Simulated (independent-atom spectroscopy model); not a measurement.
## X-ray reflectivity of BN / C / Sn / MoS₂ / Al₂O₃

Model calculation of the specular X-ray reflectivity by Parratt recursion with Névot-Croce roughness and Henke factors; no beam divergence or background; θ is the grazing angle of incidence, not 2θ. Photon energy 17479.3 eV; layers from the top.

```
layer  density (g/cm³)  thickness (nm)  roughness of its top (nm)
   BN             1.87            34.4                       0.25
    C             1.92            27.5                       0.45
   Sn             6.44            17.4                       0.66
 MoS₂             5.02            4.18                        0.2
Al₂O₃             3.95       substrate                       0.76
```

(θ (°), log₁₀ R): (0.060, 0.00), (0.070, 0.00), (0.080, 0.00), (0.090, 0.00), (0.100, -0.01), (0.110, -0.05), (0.120, -0.02), (0.130, -0.06), (0.140, -0.07), (0.150, -0.24), (0.160, -0.32), (0.170, -0.90), (0.180, -1.29), (0.190, -1.42), (0.200, -1.89), (0.210, -1.67), (0.220, -1.52), (0.230, -2.19), (0.240, -1.94), (0.250, -1.95), (0.260, -2.83), (0.270, -2.45), (0.280, -2.27), (0.290, -3.01), (0.300, -2.81), (0.310, -2.42), (0.320, -2.85), (0.330, -3.05), (0.340, -2.52), (0.350, -2.96), (0.360, -3.23), (0.370, -2.80), (0.380, -3.32), (0.390, -4.65), (0.400, -3.33), (0.410, -3.15), (0.420, -3.96), (0.430, -3.23), (0.440, -3.03), (0.450, -3.82), (0.460, -3.36), (0.470, -3.38), (0.480, -4.86), (0.490, -4.19), (0.500, -3.81), (0.510, -3.83), (0.520, -4.94), (0.530, -3.56), (0.540, -3.60), (0.550, -4.59)

The reflectivity stays below one half from 0.16° on. Away from its ends the grid shows 12 minima deeper than 0.02 in log₁₀ R, and log₁₀ R is -4.6 at 0.55°. Above the critical angle this step would barely resolve the fastest fringes.
